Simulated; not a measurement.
Input:

Input:
```yaml
crystal:
  lattice:
    - [0.0, 3.0655910154, 3.0655910154]
    - [3.0655910154, 0.0, 3.0655910154]
    - [3.0655910154, 3.0655910154, 0.0]
  atoms:
    - { symbol: As, position: [0.5, 0.5, 0.5] }
    - { symbol: As, position: [0.75, 0.75, 0.75] }
kpoints:
  mp_grid: { grid: [12, 12, 12] }
basis: { xc_grid: 2 }
hamiltonian:
  xc: pbe
  pseudopotentials: { paw: { folder: ./paw }, kind: paw }
scf:
  occupations: { method: gaussian, width: 0.05 }
relax:
  f_tol: 0.01
  max_steps: 60
  cell: { stress_tol: 0.008 }
output: { eigenvalues: true }
```

Output (shortened):

```
Pseudopotential: As, paw, valence charge 15
Functional definition: PBE
Crystal: 2 atoms, lattice volume = 57.620 Å³
Basis set: ecut = 420 eV, 1139 PW (Γ), exchange–correlation on 60×60×60 points (8 copies of the dense FFT grid, shifted against one another)
Bands: 19, of which v1, the nominal top of the filled ones, is band 15 counted from 1 (14 counted from 0)
Symmetry: 48 space group operations
Space group: Fd-3m (ITA 227), of the structure as read, at distance tolerance 3.9e-5 Å
k-points: 72 of 1728
SCF iter   1: F=—  HF=-9711.683356 eV  |F-HF|=—  |Δ(HF+E_count)|=         —  Δρ=1.64e-2  dr2=1.49e-1  ethr=3.10e-3  ⟨swp⟩=5.8  Hψ=6318  notcnv=0
preconditioner: auto → Kerker (q_TF=auto, 2.447 Å⁻¹)
SCF iter   2: F=—  HF=-9711.672143 eV  |F-HF|=—  |Δ(HF+E_count)|=   1.12e-2  Δρ=1.09e-2  dr2=7.24e-2  ethr=4.95e-4  ⟨swp⟩=1.9  Hψ=2081  notcnv=0  defer=5
SCF iter   3: F=—  HF=-9711.658177 eV  |F-HF|=—  |Δ(HF+E_count)|=   1.40e-2  Δρ=1.69e-3  dr2=3.18e-3  ethr=2.41e-4  ⟨swp⟩=2.0  Hψ=1670  notcnv=0  defer=5
SCF iter   4: F=—  HF=-9711.658354 eV  |F-HF|=—  |Δ(HF+E_count)|=   1.77e-4  Δρ=1.13e-3  dr2=1.27e-3  ethr=1.06e-5  ⟨swp⟩=2.0  Hψ=2633  notcnv=0  defer=5
SCF iter   5: F=—  HF=-9711.659080 eV  |F-HF|=—  |Δ(HF+E_count)|=   7.26e-4  Δρ=4.79e-4  dr2=3.08e-4  ethr=4.23e-6  ⟨swp⟩=2.2  Hψ=1627  notcnv=0  defer=5
SCF iter   6: F=—  HF=-9711.659346 eV  |F-HF|=—  |Δ(HF+E_count)|=   2.66e-4  Δρ=1.14e-4  dr2=1.72e-5  ethr=1.03e-6  ⟨swp⟩=2.0  Hψ=1731  notcnv=0  defer=5
SCF iter   7: F=—  HF=-9711.659371 eV  |F-HF|=—  |Δ(HF+E_count)|=   2.49e-5  Δρ=2.00e-5  dr2=3.40e-7  ethr=5.72e-8  ⟨swp⟩=2.0  Hψ=1731  notcnv=0  defer=5
SCF iter   8: F=-9711.659373 eV  HF=-9711.659373 eV  |F-HF|=1.47e-8  |Δ(HF+E_count)|=   1.53e-6  Δρ=2.07e-6  dr2=2.26e-9  ethr=3.33e-10  ⟨swp⟩=7.0  Hψ=6156  notcnv=0
SCF 1 converged in 8 iterations: F = -9711.659373 eV  dr2 = 2.26e-9
relax step   1: F+E_penalty+E_count = -9711.65937289 eV  Δ(F+E_penalty+E_count) = +0.000e0 eV  max|allowed force component| = 2.313e-18 eV/Å  Δτ_max = 0.0000 Å  P = -0.522 GPa  Ω = 57.620 Å³  (8 SCF iters, dr2 threshold 1.00e-7 eV, accepted)
Crystal: 2 atoms, lattice volume = 56.832 Å³
iter 1 solved again at ethr=2.83e-7 eV; its pass at ethr=3.10e-3 eV (dr2=8.49e-5 eV) is discarded
SCF iter   1: F=—  HF=-9711.660449 eV  |F-HF|=—  |Δ(HF+E_count)|=         —  Δρ=2.57e-4  dr2=6.22e-5  ethr=2.83e-7  ⟨swp⟩=2.0  Hψ=7546  notcnv=0
preconditioner: auto → Kerker (q_TF=auto, 2.453 Å⁻¹)
SCF iter   2: F=—  HF=-9711.660441 eV  |F-HF|=—  |Δ(HF+E_count)|=   8.21e-6  Δρ=1.76e-4  dr2=3.22e-5  ethr=2.07e-7  ⟨swp⟩=1.2  Hψ=1511  notcnv=0
SCF iter   3: F=—  HF=-9711.660434 eV  |F-HF|=—  |Δ(HF+E_count)|=   6.90e-6  Δρ=6.01e-5  dr2=5.24e-6  ethr=1.07e-7  ⟨swp⟩=2.3  Hψ=2140  notcnv=0
SCF iter   4: F=—  HF=-9711.660432 eV  |F-HF|=—  |Δ(HF+E_count)|=   2.18e-6  Δρ=3.13e-5  dr2=8.50e-7  ethr=1.75e-8  ⟨swp⟩=2.0  Hψ=2402  notcnv=0
SCF iter   5: F=-9711.660433 eV  HF=-9711.660433 eV  |F-HF|=1.74e-7  |Δ(HF+E_count)|=   1.10e-6  Δρ=9.34e-6  dr2=6.60e-8  ethr=6.67e-10  ⟨swp⟩=3.0  Hψ=5513  notcnv=0
SCF 2 converged in 5 iterations: F = -9711.660433 eV  dr2 = 6.60e-8
relax step   2: F+E_penalty+E_count = -9711.66043290 eV  Δ(F+E_penalty+E_count) = -1.060e-3 eV  max|allowed force component| = 2.776e-17 eV/Å  Δτ_max = 0.0000 Å  P = +0.133 GPa  Ω = 56.832 Å³  energy of the carried Pulay correction = +8.927e-5 eV  (5 SCF …
Crystal: 2 atoms, lattice volume = 56.990 Å³
iter 1 solved again at ethr=1.06e-8 eV; its pass at ethr=3.10e-3 eV (dr2=3.17e-6 eV) is discarded
SCF iter   1: F=—  HF=-9711.660481 eV  |F-HF|=—  |Δ(HF+E_count)|=         —  Δρ=5.32e-5  dr2=2.24e-6  ethr=1.06e-8  ⟨swp⟩=2.1  Hψ=7399  notcnv=0
preconditioner: auto → Kerker (q_TF=auto, 2.452 Å⁻¹)
SCF iter   2: F=—  HF=-9711.660480 eV  |F-HF|=—  |Δ(HF+E_count)|=   8.83e-7  Δρ=3.57e-5  dr2=1.08e-6  ethr=7.46e-9  ⟨swp⟩=2.1  Hψ=2183  notcnv=0
SCF iter   3: F=—  HF=-9711.660480 eV  |F-HF|=—  |Δ(HF+E_count)|=   1.03e-7  Δρ=1.07e-5  dr2=1.50e-7  ethr=3.59e-9  ⟨swp⟩=2.2  Hψ=1695  notcnv=0
SCF iter   4: F=-9711.660480 eV  HF=-9711.660480 eV  |F-HF|=1.75e-8  |Δ(HF+E_count)|=   8.06e-8  Δρ=4.66e-6  dr2=1.99e-8  ethr=1.47e-10  ⟨swp⟩=4.6  Hψ=5192  notcnv=0
SCF 3 converged in 4 iterations: F = -9711.660480 eV  dr2 = 1.99e-8
relax step   3: F+E_penalty+E_count = -9711.66047978 eV  Δ(F+E_penalty+E_count) = -4.689e-5 eV  max|allowed force component| = 4.221e-17 eV/Å  Δτ_max = 0.0000 Å  P = -0.001 GPa  Ω = 56.990 Å³  energy of the carried Pulay correction = +7.126e-5 eV  (4 SCF …
Crystal: 2 atoms, lattice volume = 56.990 Å³
iter 1 solved again at ethr=7.89e-9 eV; its pass at ethr=3.10e-3 eV (dr2=2.37e-6 eV) is discarded
SCF iter   1: F=—  HF=-9711.660414 eV  |F-HF|=—  |Δ(HF+E_count)|=         —  Δρ=8.61e-6  dr2=3.10e-8  ethr=7.89e-9  ⟨swp⟩=3.6  Hψ=9993  notcnv=0
preconditioner: auto → Kerker (q_TF=auto, 2.452 Å⁻¹)
SCF iter   2: F=—  HF=-9711.660413 eV  |F-HF|=—  |Δ(HF+E_count)|=   7.75e-7  Δρ=5.83e-6  dr2=1.94e-8  ethr=1.03e-10  ⟨swp⟩=2.0  Hψ=2303  notcnv=0
SCF iter   3: F=—  HF=-9711.660413 eV  |F-HF|=—  |Δ(HF+E_count)|=   1.10e-8  Δρ=2.29e-6  dr2=5.59e-9  ethr=6.46e-11  ⟨swp⟩=2.0  Hψ=1733  notcnv=0
SCF iter   4: F=—  HF=-9711.660413 eV  |F-HF|=—  |Δ(HF+E_count)|=   4.01e-9  Δρ=9.80e-7  dr2=1.04e-9  ethr=1.86e-11  ⟨swp⟩=3.0  Hψ=2471  notcnv=0
SCF iter   5: F=—  HF=-9711.660413 eV  |F-HF|=—  |Δ(HF+E_count)|=   1.20e-9  Δρ=1.31e-7  dr2=1.17e-11  ethr=3.45e-12  ⟨swp⟩=2.0  Hψ=1736  notcnv=0
SCF iter   6: F=—  HF=-9711.660413 eV  |F-HF|=—  |Δ(HF+E_count)|=  3.46e-11  Δρ=2.54e-8  dr2=3.13e-13  ethr=1.00e-12  ⟨swp⟩=3.6  Hψ=6314  notcnv=0
SCF iter   7: F=-9711.660413 eV  HF=-9711.660413 eV  |F-HF|=1.82e-12  |Δ(HF+E_count)|=  1.82e-12  Δρ=7.54e-9  dr2=2.45e-14  ethr=1.00e-12  ⟨swp⟩=4.6  Hψ=5090  notcnv=0
SCF 4 converged in 7 iterations: F = -9711.660413 eV  dr2 = 2.45e-14
relax step   4: F+E_penalty+E_count = -9711.66041301 eV  Δ(F+E_penalty+E_count) = +6.677e-5 eV  max|allowed force component| = 2.660e-17 eV/Å  Δτ_max = 0.0000 Å  P = -0.002 GPa  Ω = 56.990 Å³  stress off target by 1.71e-3 GPa  SCF on the basis re-selected at …
basis re-selected at this cell: Δ(F+E_penalty+E_count) = +6.677e-5 eV, ΔP = -0.001 GPa vs the last step
the relaxation is at rest under the 48 symmetry operations that the run kept from its start: a minimum is not shown …
SCF converged after 7 iterations
Free energy (F): -9711.660413 eV
Harris-Foulkes:  -9711.660413 eV  (|F-HF|=1.82e-12)
Internal energy: -9711.659239 eV  (E = F + TS)
E sigma→0 (E₀):  -9711.659826 eV
Entropy (-TS):   -0.001174 eV (-0.587 meV/atom)
Fermi energy:    6.482214 eV
--- Per-component energies (eV) ---
  E_band       = -583.748697
  E_kinetic    = 190.551208
  E_local      = -4568.320712  (includes V_loc(G=0)·N_el)
  E_nonlocal   = -786.079404
  E_hartree    = 2474.420159
  E_xc         = -138.844222
  E_vxc        = -144.690610  (∫ρ·V_xc dr)
  E_paw        = -4026.374098  (= ΣΔE_a)
  E_vpaw       = -224.049485  (= ΣTr[D̂ρ^β])
  E_aug_tail   = -0.000015  (compensation charges beyond the density's cutoff)
  E_ewald      = -2857.012154
  E_smearing   = -0.001174  (= −TS)
  E_closure    = 0.000000  (closes the sum)
  Σ components = -9711.660413   (vs F -9711.660413, Δ=0.00e0)
  [band-id]    e_kinetic+e_local+e_nonlocal+2·e_hartree+e_vxc+e_vpaw+e_augmentation_tail = -583.748700   (vs E_band -583.748697, Δ=-2.11e-6)
--- Forces (eV/Å), atoms counted from 1 ---
  atom   1  As     0.00000000     0.00000000     0.00000000
  atom   2  As     0.00000000     0.00000000     0.00000000
  max |Σ_I F_I| component: 2.31e-17 eV/Å
--- Stress (GPa, compression-positive) ---
       -0.001709       0.000000       0.000000
        0.000000      -0.001709       0.000000
        0.000000       0.000000      -0.001709
  P = ⅓ Tr σ = -0.0017 GPa (-0.017 kbar)
--- Band table (eV; the first three rows and the last of 72) ---
  k-point 0: bands = ["-29.5051", "-29.5051", "-29.5051", "-29.4924", "-29.4924", "-29.4462", "-29.4462", "-29.4408", "-29.4408", "-29.4408", "-7.1247", "0.5058", "4.4523", "4.4523", "4.4523", "7.1832", "7.1832", "7.1832", "11.3890"]
  k-point 1: bands = ["-29.5059", "-29.5059", "-29.5047", "-29.4914", "-29.4914", "-29.4476", "-29.4476", "-29.4412", "-29.4396", "-29.4396", "-7.0646", "0.2337", "4.3596", "4.3596", "4.4821", "7.3186", "7.3186", "7.3202", "11.6979"]
  k-point 2: bands = ["-29.5074", "-29.5074", "-29.5036", "-29.4892", "-29.4892", "-29.4501", "-29.4501", "-29.4423", "-29.4376", "-29.4376", "-6.8883", "-0.4322", "4.1429", "4.1429", "4.4384", "7.6404", "7.6404", "7.8229", "12.4315"]
  k-point 71: bands = ["-29.5162", "-29.5162", "-29.4791", "-29.4791", "-29.4697", "-29.4697", "-29.4632", "-29.4632", "-29.4283", "-29.4283", "-4.4026", "-4.4026", "2.0781", "2.0781", "7.5510", "7.5510", "9.6047", "9.6047", "13.7767"]
--- Relaxed structure (3 steps of the walk, 3 accepted, 1 SCFs on fresh bases) ---
  F+E_penalty+E_count = -9711.66041301 eV   max|allowed force component| = 2.660e-17 eV/Å   (the final SCF, on the basis selected at the relaxed cell)
  cell:  # Å, volume = 56.9900 Å³
    - [0.0, 3.0543790209767456, 3.0543790209767456]
    - [3.054379020976745, 0.0, 3.0543790209767456]
    - [3.054379020976745, 3.0543790209767456, 0.0]
  atoms:
    - { symbol: As, position: [0.5000000000000002, 0.5, 0.4999999999999999] }
    - { symbol: As, position: [0.7500000000000001, 0.7500000000000001, 0.7500000000000001] }
```

Cost: around 26 core-seconds (rough) on shared cores.

The start of the workflow was typed in or built on a structure type; neither database checked (COD, Materials Project) lists it. It is not the phase usual at ambient conditions (space group No. 166). The cell was relaxed with PBE under the symmetry of its start; whether a distortion lowers the energy is not shown. Scalar-relativistic: spin–orbit coupling is off unless named, which matters more the heavier the elements.

Potentials: the earlier of the program's two PAW sets.

The program is a plane-wave DFT code.
